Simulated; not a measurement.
Sr5As3H — coordination and ⁸⁷Sr quadrupole coupling

Cell: a computed structure from the Materials Project (it need not be an observed phase).

Space group P6_3/mcm (No. 193); a = 8.9699, c = 7.1243 Å, γ = 120.00°.

```csv
site,Wyckoff,site symmetry,x,y,z
Sr1,6g,m2m,0.7509,0.7509,0.2500
Sr7,4d,3.2,0.3333,0.6667,0.5000
H,2b,-3.m,0.0000,0.0000,0.5000
As,6g,m2m,0.3914,0.0000,0.7500
```

One atom of each set is listed.

Computed with an electronic-structure code: DFT, PBE, plane waves and PAW, scalar-relativistic, 420 eV cutoff, Γ-centred 4×4×4 k-points, Fermi–Dirac smearing 0.02 eV.

Q(⁸⁷Sr) = 305.0 mb.

Question: Rank these Sr sites by |C_Q|, smallest first.
A. Sr1: 3 As at 3.08–3.22 Å; also 2 H at 2.86 Å
B. Sr7: 6 As at 3.29 Å; also 2 Sr at 3.56 Å

Answer: B (12.9 MHz, η = 0.00), A (50.4 MHz, η = 0.44).

An axis of threefold or higher order runs through Sr7, so V_zz lies along it and η is zero. Like point charges on the first shell alone (each adding as 1/d³) would give the same order.

Without spin–orbit coupling (the program notes it for Sr) the gradients can shift by some per cent, and by up to a factor of two, as the program warns.

The run behind this (18 atoms in its input) took 54 s of wall time on one thread of Arm Neoverse V2. The command was `dft run input.yaml --threads 1 --pin off --max-ram 2560MiB --backend cpu --events-out ev --progress --plain --runs-dir out`. The host was shared, and the program was a development build.
